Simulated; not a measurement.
A starting guess for ZnS:

```xyz
2
Lattice="0.0000 2.7046 2.7046 2.7046 0.0000 2.7046 2.7046 2.7046 0.0000" Properties=species:S:1:pos:R:3 pbc="T T T"
S      4.0570     4.0570     4.0570
Zn     0.0000     0.0000     0.0000
```

What pressure does DFT-r²SCAN with PAW potentials find here?

-0.9 GPa.

Cell and atoms are relaxed under the start's symmetry. What changes?

The volume shrinks by 1.1 % and the energy changes by -1 meV/atom; space group F-43m. Structure at the end of this first relaxation, on an 8×8×8 k-mesh:
```xyz
2
Lattice="0.0000 2.6945 2.6945 2.6945 0.0000 2.6945 2.6945 2.6945 0.0000" Properties=species:S:1:pos:R:3 pbc="T T T"
S      4.0418     4.0418     4.0418
Zn     0.0000     0.0000     0.0000
```

The cell was relaxed with r²SCAN under the symmetry of its start.

Potentials: the later of the program's two PAW sets.
